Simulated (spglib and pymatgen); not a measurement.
**LiC: one structure**

Space group Immm (No. 71); a = 3.592 Å, b = 4.802 Å, c = 5.331 Å, α = β = γ = 90.00°

```csv
atom,site,symmetry,x,y,z
Li,4j,mm2,0.0000,0.5000,0.2393
C,4g,m2m,0.0000,0.1303,0.0000
```

Q: Compute the powder pattern for Mo Kα radiation (λ = 0.71073 Å).

A: Simulated powder pattern, Mo Kα, λ = 0.71073 Å (kinematic, ideal powder, no thermal factors, no anomalous dispersion; the 30 strongest lines at most, above 1 %, up to 2θ = 45°):

| 2θ (°) | d (Å) | I/Imax (%) | hkl |
|---|---|---|---|
| 11.43 | 3.568 | 72 | (011) |
| 13.70 | 2.979 | 100 | (101) |
| 14.20 | 2.876 | 4.1 | (110) |
| 15.32 | 2.665 | 9.0 | (002) |
| 17.02 | 2.401 | 4.2 | (020) |
| 20.95 | 1.955 | 62 | (112) |
| 22.83 | 1.796 | 18 | (200) |
| 22.98 | 1.784 | 5.9 | (022) |
| 24.62 | 1.666 | 7.0 | (013) |
| 25.60 | 1.604 | 7.6 | (211) |
| 25.79 | 1.593 | 6.9 | (103) |
| 26.81 | 1.533 | 5.1 | (031) |
| 28.13 | 1.462 | 13 | (130) |
| 28.61 | 1.438 | 2.0 | (220) |
| 30.93 | 1.333 | 5.9 | (004) |
| 32.61 | 1.266 | 3.7 | (222) |
| 33.83 | 1.222 | 4.3 | (213) |
| 34.77 | 1.189 | 1.2 | (033) |
| 35.42 | 1.168 | 3.0 | (301) |
| 35.49 | 1.166 | 3.6 | (231) |
| 37.22 | 1.113 | 4.1 | (141) |
| 37.89 | 1.095 | 5.7 | (042) |
| 38.79 | 1.070 | 5.2 | (204) |
| 38.99 | 1.065 | 6.8 | (312) |
| 40.69 | 1.022 | 2.5 | (105) |
| 41.95 | 0.993 | 1.2 | (303) |
| 42.00 | 0.992 | 1.3 | (233) |
| 42.30 | 0.985 | 5.6 | (134) |
| 43.52 | 0.959 | 6.0 | (143)+(330) |
| 44.69 | 0.935 | 6.2 | (242) |

The structure is the DFT-relaxed one (GGA, GGA+U or r2SCAN) of Materials Project entry mp-1378. Analysis: spglib and pymatgen, 0.01 Å.
